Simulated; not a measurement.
Ti₄AlN₃:
```cif
data_Al2N6Ti8
_chemical_formula_sum 'Ti8 Al2 N6'
_space_group_name_H-M_alt 'P63/mmc'
_space_group_IT_number 194
_space_group_name_Hall '-P 6c 2c'
_cell_length_a 2.96225
_cell_length_b 2.96225
_cell_length_c 23.26684
_cell_angle_alpha 90.000
_cell_angle_beta 90.000
_cell_angle_gamma 120.000
loop_
_atom_site_label
_atom_site_type_symbol
_atom_site_symmetry_multiplicity
_atom_site_Wyckoff_symbol
_atom_site_fract_x
_atom_site_fract_y
_atom_site_fract_z
_atom_site_occupancy
Ti1 Ti 4 f 0.33333 0.66667 0.05373 1
Ti2 Ti 4 e 0.00000 0.00000 0.15397 1
Al1 Al 2 c 0.33333 0.66667 0.25000 1
N1 N 4 f 0.66667 0.33333 0.10545 1
N2 N 2 a 0.00000 0.00000 0.00000 1
```

Relaxed at zero pressure with PBEsol (plane waves, PAW).

Task: The volume is lowered by 6 % and shape and atoms relax at that volume. What pressure results, and how do the axes share the change?

Result: 15.0 GPa; a -2.0 %, b -2.0 %, c -2.2 %; the energy rises by 29 meV/atom.

Task: Give the new structure.

Result: 
Space group P6₃/mmc (No. 194); a = 2.9042 Å, b = 2.9042 Å, c = 22.7545 Å, α = 90.00°, β = 90.00°, γ = 120.00°

```tsv
atom	site	symmetry	x	y	z
Ti	4f	3m.	0.3333	0.6667	0.0543
Ti	4e	3m.	0.0000	0.0000	0.1558
Al	2c	-6m2	0.3333	0.6667	0.2500
N	4f	3m.	0.6667	0.3333	0.1065
N	2a	-3m.	0.0000	0.0000	0.0000
```

The phase is kept; no other phase was compared at this pressure.

Space group P6_3/mmc. The workflow started from a Materials Project entry (that database holds measured and hypothetical structures alike); the Crystallography Open Database files this formula in space group No. 194, but the cells were not matched. Whether it is the stable phase at ambient conditions was not checked. The cell was relaxed with PBEsol under the symmetry of its start; its stability against distortions is not shown here. No spin polarisation was allowed.

Potentials: the later of the program's two PAW sets.
